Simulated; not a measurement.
CaF2:
```yaml
crystal:
  lattice:
    - [3.60998, 0.00000, 0.00000]
    - [-1.80499, 3.12633, 0.00000]
    - [0.00000, 0.00000, 30.00000]
  atoms:
    - { symbol: F, position: [0.66667, 0.33333, 0.46814] }
    - { symbol: Ca, position: [0.00000, 0.00000, 0.50000] }
    - { symbol: F, position: [0.33333, 0.66667, 0.53186] }
```
The layer is periodic in x and y and isolated along z.

In-plane strain on the PBE-relaxed layer, atoms relaxed; plane-wave PAW PBE. Band edges on the k-mesh, from the upper vacuum level. Strained cells keep their symmetry and size, so buckling under compression is not allowed; words on stability below refer to the unstrained layer.

```tsv
strain x / y (%)	ΔE (meV/atom)	tension xx (N/m)	tension yy (N/m)	thickness (Å)	VBM (eV)	CBM (eV)
-4 / -4	24.4	-2.78	-2.78	2.06	-9.26	-1.69
-2 / -2	[?]	[?]	[?]	[?]	[?]	[?]
-1 / 0	0.6	-0.50	-0.12	1.93	-8.85	-1.72
0 / 0	0.0	0.00	0.00	1.91	-8.80	-1.72
1 / 0	0.6	0.48	0.11	1.89	-8.74	-1.72
2 / 2	5.5	1.14	1.14	1.84	-8.58	-1.73
4 / 4	[?]	[?]	[?]	[?]	[?]	[?]
```

Q: Complete the blanks.

A: 
- -2 / -2, ΔE (meV/atom): 6.0
- -2 / -2, tension xx (N/m): -1.31
- -2 / -2, tension yy (N/m): -1.31
- -2 / -2, thickness (Å): 1.98
- -2 / -2, VBM (eV): -9.02
- -2 / -2, CBM (eV): -1.70
- 4 / 4, ΔE (meV/atom): 21.6
- 4 / 4, tension xx (N/m): 2.14
- 4 / 4, tension yy (N/m): 2.14
- 4 / 4, thickness (Å): 1.77
- 4 / 4, VBM (eV): -8.36
- 4 / 4, CBM (eV): -1.75

Space group P-3m1 (1T MX2-type). The layer was typed in or built on a layer type; whether it exists free-standing was not checked. The cell was relaxed with PBE under the symmetry of its start; whether a distortion lowers the energy is not shown.

Potentials: the later of the program's two PAW sets.

Edges and masses are those of Kohn–Sham bands, whose gap is no quasiparticle gap.
